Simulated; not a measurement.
Input file for the program:

Input:
```yaml
crystal:
  lattice:
    - [3.4768245036, 2.0073455631, 12.6303685221]
    - [-3.4768245036, 2.0073455631, 12.6303685221]
    - [0.0, -4.0146911262, 12.6303685221]
  atoms:
    - { symbol: Nb, position: [0.1435956204, 0.5517588989, 0.5517588989] }
    - { symbol: Nb, position: [0.8564043796, 0.4482411011, 0.4482411011] }
    - { symbol: Nb, position: [0.5517588989, 0.1435956204, 0.5517588989] }
    - { symbol: Nb, position: [0.4482411011, 0.8564043796, 0.4482411011] }
    - { symbol: Nb, position: [0.5517588989, 0.5517588989, 0.1435956204] }
    - { symbol: Nb, position: [0.4482411011, 0.4482411011, 0.8564043796] }
    - { symbol: Br, position: [0.3645694821, 0.3645694821, 0.3645694821] }
    - { symbol: Br, position: [0.6354305179, 0.6354305179, 0.6354305179] }
    - { symbol: Br, position: [0.214569129, 0.214569129, 0.214569129] }
    - { symbol: Br, position: [0.785430871, 0.785430871, 0.785430871] }
    - { symbol: Br, position: [0.3707319938, 0.8818605074, 0.8818605074] }
    - { symbol: Br, position: [0.6292680062, 0.1181394926, 0.1181394926] }
    - { symbol: Br, position: [0.8818605074, 0.3707319938, 0.8818605074] }
    - { symbol: Br, position: [0.1181394926, 0.6292680062, 0.1181394926] }
    - { symbol: Br, position: [0.8818605074, 0.8818605074, 0.3707319938] }
    - { symbol: Br, position: [0.1181394926, 0.1181394926, 0.6292680062] }
    - { symbol: Br, position: [0.7055886899, 0.7055886899, 0.2049573198] }
    - { symbol: Br, position: [0.2944113101, 0.2944113101, 0.7950426802] }
    - { symbol: Br, position: [0.2049573198, 0.7055886899, 0.7055886899] }
    - { symbol: Br, position: [0.7950426802, 0.2944113101, 0.2944113101] }
    - { symbol: Br, position: [0.7055886899, 0.2049573198, 0.7055886899] }
    - { symbol: Br, position: [0.2944113101, 0.7950426802, 0.2944113101] }
kpoints:
  mp_grid: { grid: [5, 5, 5] }
basis: { xc_grid: 2 }
hamiltonian:
  xc: lda
  pseudopotentials: { paw: { folder: ./paw }, kind: paw }
scf:
  occupations: { method: gaussian, width: 0.01 }
relax:
  f_tol: 0.002
  max_steps: 60
  cell: { stress_tol: 0.008 }
output: { eigenvalues: true }
```

Output (shortened):

```
basis.fft_grid_basis auto: the FFT boxes are laid along the combinations [[1, 0, -1], [0, 1, -1], [0, 0, 1]] of the cell's own vectors, 6.954, 6.954 and 13.253 …
Pseudopotential: Nb, paw, valence charge 13
Pseudopotential: Br, paw, valence charge 7
Functional definition: SPW92
Crystal: 22 atoms, lattice volume = 528.898 Å³
Basis set: ecut = 420 eV, 10339 PW (Γ), FFT grids on a1−a3, a2−a3, a3, exchange–correlation on 96×96×180 points (8 copies of the dense FFT grid, shifted against one another)
Bands: 117, of which v1, the nominal top of the filled ones, is band 95 counted from 1 (94 counted from 0)
Symmetry: 12 space group operations
Space group: R-3m (ITA 166), of the structure as read, at distance tolerance 8.1e-5 Å
k-points: 19 of 125
SCF iter   1: F=—  HF=-69807.491760 eV  |F-HF|=—  |Δ(HF+E_count)|=         —  Δρ=8.95e-2  dr2=2.00e2  ethr=3.10e-3  ⟨swp⟩=6.0  Hψ=9046  notcnv=0  defer=27
preconditioner: auto → Resta (q_TF=auto, 2.300 Å⁻¹)
SCF iter   2: F=—  HF=-69788.187889 eV  |F-HF|=—  |Δ(HF+E_count)|=    1.93e1  Δρ=4.54e-2  dr2=5.48e1  ethr=3.10e-3  ⟨swp⟩=3.0  Hψ=3871  notcnv=0  defer=323
SCF iter   3: F=—  HF=-69779.860952 eV  |F-HF|=—  |Δ(HF+E_count)|=    8.33e0  Δρ=1.26e-2  dr2=3.01e0  ethr=3.10e-3  ⟨swp⟩=4.0  Hψ=3948  notcnv=0  defer=323
SCF iter   4: F=—  HF=-69779.348463 eV  |F-HF|=—  |Δ(HF+E_count)|=   5.12e-1  Δρ=3.95e-3  dr2=1.52e-1  ethr=1.59e-3  ⟨swp⟩=2.0  Hψ=2785  notcnv=0  defer=323
SCF iter   5: F=—  HF=-69779.325938 eV  |F-HF|=—  |Δ(HF+E_count)|=   2.25e-2  Δρ=4.85e-4  dr2=1.99e-3  ethr=7.98e-5  ⟨swp⟩=2.1  Hψ=2978  notcnv=0  defer=323
SCF iter   6: F=—  HF=-69779.325844 eV  |F-HF|=—  |Δ(HF+E_count)|=   9.40e-5  Δρ=1.18e-4  dr2=1.87e-4  ethr=1.05e-6  ⟨swp⟩=2.1  Hψ=3245  notcnv=0  defer=323
SCF iter   7: F=—  HF=-69779.325825 eV  |F-HF|=—  |Δ(HF+E_count)|=   1.92e-5  Δρ=3.25e-5  dr2=1.26e-5  ethr=9.83e-8  ⟨swp⟩=2.0  Hψ=3019  notcnv=0  defer=323
SCF iter   8: F=—  HF=-69779.325511 eV  |F-HF|=—  |Δ(HF+E_count)|=   3.14e-4  Δρ=9.23e-6  dr2=1.12e-6  ethr=6.63e-9  ⟨swp⟩=2.6  Hψ=3759  notcnv=0  defer=323
SCF iter   9: F=-69779.325511 eV  HF=-69779.325511 eV  |F-HF|=1.67e-8  |Δ(HF+E_count)|=   8.92e-8  Δρ=2.56e-6  dr2=7.93e-8  ethr=5.26e-11  ⟨swp⟩=12.6  Hψ=11306  notcnv=0
SCF 1 converged in 9 iterations: F = -69779.325511 eV  dr2 = 7.93e-8
relax step   1: F+E_penalty+E_count = -69779.32551092 eV  Δ(F+E_penalty+E_count) = +0.000e0 eV  max|allowed force component| = 9.562e-4 eV/Å  Δτ_max = 0.0000 Å  P = -0.001 GPa  Ω = 528.898 Å³  (9 SCF iters, dr2 threshold 1.00e-7 eV, accepted)
Crystal: 22 atoms, lattice volume = 528.898 Å³
iter 1 solved again at ethr=2.56e-8 eV; its pass at ethr=3.10e-3 eV (dr2=4.86e-5 eV) is discarded
SCF iter   1: F=—  HF=-69779.325820 eV  |F-HF|=—  |Δ(HF+E_count)|=         —  Δρ=2.62e-6  dr2=8.25e-8  ethr=2.56e-8  ⟨swp⟩=4.0  Hψ=17083  notcnv=0
preconditioner: auto → Resta (q_TF=auto, 2.300 Å⁻¹)
SCF iter   2: F=—  HF=-69779.325511 eV  |F-HF|=—  |Δ(HF+E_count)|=   3.09e-4  Δρ=1.64e-6  dr2=3.39e-8  ethr=4.34e-11  ⟨swp⟩=2.1  Hψ=3593  notcnv=0
SCF iter   3: F=—  HF=-69779.325511 eV  |F-HF|=—  |Δ(HF+E_count)|=   3.87e-9  Δρ=5.45e-7  dr2=5.18e-9  ethr=1.79e-11  ⟨swp⟩=2.2  Hψ=2862  notcnv=0
SCF iter   4: F=—  HF=-69779.325511 eV  |F-HF|=—  |Δ(HF+E_count)|=  2.47e-10  Δρ=1.75e-7  dr2=3.12e-10  ethr=2.73e-12  ⟨swp⟩=2.0  Hψ=3031  notcnv=0
SCF iter   5: F=—  HF=-69779.325511 eV  |F-HF|=—  |Δ(HF+E_count)|=  4.37e-11  Δρ=7.03e-8  dr2=5.47e-11  ethr=1.00e-12  ⟨swp⟩=1.0  Hψ=2223  notcnv=0
SCF iter   6: F=—  HF=-69779.325511 eV  |F-HF|=—  |Δ(HF+E_count)|=  1.46e-11  Δρ=2.95e-8  dr2=1.13e-11  ethr=1.00e-12  ⟨swp⟩=1.0  Hψ=2223  notcnv=0
SCF iter   7: F=-69779.325511 eV  HF=-69779.325511 eV  |F-HF|=2.91e-11  |Δ(HF+E_count)|=  1.46e-11  Δρ=9.44e-9  dr2=4.68e-13  ethr=1.00e-12  ⟨swp⟩=5.0  Hψ=8949  notcnv=0
SCF 2 converged in 7 iterations: F = -69779.325511 eV  dr2 = 4.68e-13
relax step   2: F+E_penalty+E_count = -69779.32551094 eV  Δ(F+E_penalty+E_count) = -2.020e-8 eV  max|allowed force component| = 9.352e-4 eV/Å  Δτ_max = 0.0000 Å  P = -0.001 GPa  Ω = 528.898 Å³  stress off target by 2.81e-3 GPa  SCF on the basis re-selected at …
basis re-selected at this cell: Δ(F+E_penalty+E_count) = -2.020e-8 eV, ΔP =  0.000 GPa vs the last step
the relaxation is at rest under the 12 symmetry operations that the run kept from its start: a minimum is not shown …
SCF converged after 7 iterations
Free energy (F): -69779.325511 eV
Harris-Foulkes:  -69779.325511 eV  (|F-HF|=2.91e-11)
Internal energy: -69779.325511 eV  (E = F + TS)
E sigma→0 (E₀):  -69779.325511 eV
Fermi energy:    8.515136 eV
--- Per-component energies (eV) ---
  E_band       = -1180.363652
  E_kinetic    = 4366.672146
  E_local      = -11661.902892  (includes V_loc(G=0)·N_el)
  E_nonlocal   = 1455.523236
  E_hartree    = 4224.926042
  E_xc         = -4111.851886
  E_vxc        = -2964.612890  (∫ρ·V_xc dr)
  E_paw        = -53469.266105  (= ΣΔE_a)
  E_vpaw       = -825.895568  (= ΣTr[D̂ρ^β])
  E_aug_tail   = 0.000234  (compensation charges beyond the density's cutoff)
  E_ewald      = -10589.284629
  E_core_change = 5.858342  (= ΣΔE_core)
  E_smearing   =  0.000000  (= −TS)
  E_closure    = 0.000000  (closes the sum)
  Σ components = -69779.325511   (vs F -69779.325511, Δ=0.00e0)
  [band-id]    e_kinetic+e_local+e_nonlocal+2·e_hartree+e_vxc+e_vpaw+e_augmentation_tail = -1180.363649   (vs E_band -1180.363652, Δ=3.58e-6)
--- Forces (eV/Å), atoms counted from 1 ---
  atom   1  Nb     0.00035601     0.00020555    -0.00003840
  atom   2  Nb    -0.00035601    -0.00020555     0.00003840
  atom   3  Nb    -0.00035601     0.00020555    -0.00003840
  atom   4  Nb     0.00035601    -0.00020555     0.00003840
  atom   5  Nb     0.00000000    -0.00041109    -0.00003840
  atom   6  Nb     0.00000000     0.00041109     0.00003840
  atom   7  Br     0.00000000     0.00000000     0.00093521
  atom   8  Br     0.00000000     0.00000000    -0.00093521
  atom   9  Br     0.00000000     0.00000000     0.00053268
  atom  10  Br     0.00000000     0.00000000    -0.00053268
  atom  11  Br     0.00045495     0.00026266     0.00021868
  atom  12  Br    -0.00045495    -0.00026266    -0.00021868
  atom  13  Br    -0.00045495     0.00026266     0.00021868
  atom  14  Br     0.00045495    -0.00026266    -0.00021868
  atom  15  Br     0.00000000    -0.00052533     0.00021868
  atom  16  Br     0.00000000     0.00052533    -0.00021868
  atom  17  Br     0.00000000     0.00013082    -0.00001209
  atom  18  Br     0.00000000    -0.00013082     0.00001209
  atom  19  Br    -0.00011330    -0.00006541    -0.00001209
  atom  20  Br     0.00011330     0.00006541     0.00001209
  atom  21  Br     0.00011330    -0.00006541    -0.00001209
  atom  22  Br    -0.00011330     0.00006541     0.00001209
  max |Σ_I F_I| component: 4.36e-18 eV/Å
--- Stress (GPa, compression-positive) ---
       -0.000085       0.000000       0.000000
        0.000000      -0.000085       0.000000
        0.000000       0.000000      -0.002813
  P = ⅓ Tr σ = -0.0010 GPa (-0.010 kbar)
--- Band table (eV; the first three rows and the last of 19) ---
  k-point 0: bands = ["-47.1598", "-47.1598", "-47.0702", "-47.0702", "-47.0702", "-47.0702", "-23.6588", "-23.6588", "-23.4513", "-23.4513", "-23.4513", "-23.4513", "-23.4412", "-23.4410", "-23.3165", "-23.3165", "-23.3165", "-23.3165", "-23.0904", …
  k-point 1: bands = ["-47.1595", "-47.1595", "-47.0704", "-47.0704", "-47.0702", "-47.0702", "-23.6526", "-23.6526", "-23.4501", "-23.4501", "-23.4466", "-23.4466", "-23.4394", "-23.4392", "-23.3184", "-23.3184", "-23.3167", "-23.3167", "-23.0936", …
  k-point 2: bands = ["-47.1591", "-47.1591", "-47.0708", "-47.0708", "-47.0702", "-47.0702", "-23.6425", "-23.6424", "-23.4480", "-23.4479", "-23.4388", "-23.4388", "-23.4365", "-23.4363", "-23.3216", "-23.3216", "-23.3171", "-23.3170", "-23.0991", …
  k-point 18: bands = ["-47.1595", "-47.1595", "-47.0704", "-47.0704", "-47.0702", "-47.0702", "-23.6526", "-23.6526", "-23.4501", "-23.4501", "-23.4466", "-23.4466", "-23.4393", "-23.4393", "-23.3184", "-23.3184", "-23.3167", "-23.3167", "-23.0936", …
--- Relaxed structure (1 steps of the walk, 1 accepted, 1 SCFs on fresh bases) ---
  F+E_penalty+E_count = -69779.32551094 eV   max|allowed force component| = 9.352e-4 eV/Å   (the final SCF, on the basis selected at the relaxed cell)
  cell:  # Å, volume = 528.8983 Å³
    - [3.476824503618578, 2.007345563089273, 12.6303685221]
    - [-3.476824503618578, 2.007345563089273, 12.6303685221]
    - [0.0, -4.0146911261785485, 12.6303685221]
  atoms:
    - { symbol: Nb, position: [0.14359562040000007, 0.5517588989, 0.5517588989] }
    - { symbol: Nb, position: [0.8564043796, 0.44824110110000004, 0.44824110110000004] }
    - { symbol: Nb, position: [0.5517588989, 0.14359562040000007, 0.5517588989] }
    - { symbol: Nb, position: [0.44824110110000004, 0.8564043796, 0.44824110110000004] }
    - { symbol: Nb, position: [0.5517588989, 0.5517588989, 0.14359562039999996] }
    - { symbol: Nb, position: [0.4482411011000001, 0.4482411011000001, 0.8564043796] }
    - { symbol: Br, position: [0.36456948210000006, 0.36456948210000006, 0.3645694821] }
    - { symbol: Br, position: [0.6354305179, 0.6354305179, 0.6354305178999999] }
    - { symbol: Br, position: [0.21456912900000003, 0.21456912900000003, 0.21456912899999997] }
    - { symbol: Br, position: [0.7854308710000001, 0.7854308710000001, 0.785430871] }
    - { symbol: Br, position: [0.37073199380000005, 0.8818605074000001, 0.8818605073999999] }
    - { symbol: Br, position: [0.6292680062, 0.1181394926, 0.11813949260000003] }
    - { symbol: Br, position: [0.8818605074000001, 0.37073199380000005, 0.8818605073999999] }
    - { symbol: Br, position: [0.1181394926, 0.6292680062, 0.11813949260000003] }
    - { symbol: Br, position: [0.8818605074, 0.8818605074, 0.37073199379999994] }
    - { symbol: Br, position: [0.11813949260000006, 0.11813949260000006, 0.6292680062] }
    - { symbol: Br, position: [0.7055886898999999, 0.7055886898999999, 0.20495731979999993] }
    - { symbol: Br, position: [0.2944113101, 0.2944113101, 0.7950426801999999] }
    - { symbol: Br, position: [0.2049573198000001, 0.7055886899, 0.7055886898999999] }
    - { symbol: Br, position: [0.7950426802000001, 0.29441131009999993, 0.2944113100999999] }
    - { symbol: Br, position: [0.7055886899, 0.2049573198000001, 0.7055886898999999] }
    - { symbol: Br, position: [0.29441131009999993, 0.7950426802000001, 0.2944113100999999] }
```

Cost: very roughly 90 core-seconds on shared cores.

The workflow started from a Materials Project entry (that database holds measured and hypothetical structures alike); the Crystallography Open Database files this formula in space group No. 166, but the cells were not matched. Whether it is the stable phase at ambient conditions was not checked. The cell was relaxed with LDA under the symmetry of its start; its stability against distortions is not shown here. The run is not spin-polarised. A crystal of weakly bound layers computed without a dispersion correction: the cell and the soft elastic constants depend strongly on that. Spin–orbit coupling is left out wherever it is not named.

Potentials: the earlier of the program's two PAW sets. The files were generated under PBE; for other functionals the program regenerates the frozen cores, and for LDA and PBEsol the local potential too.

The program is a plane-wave DFT code.
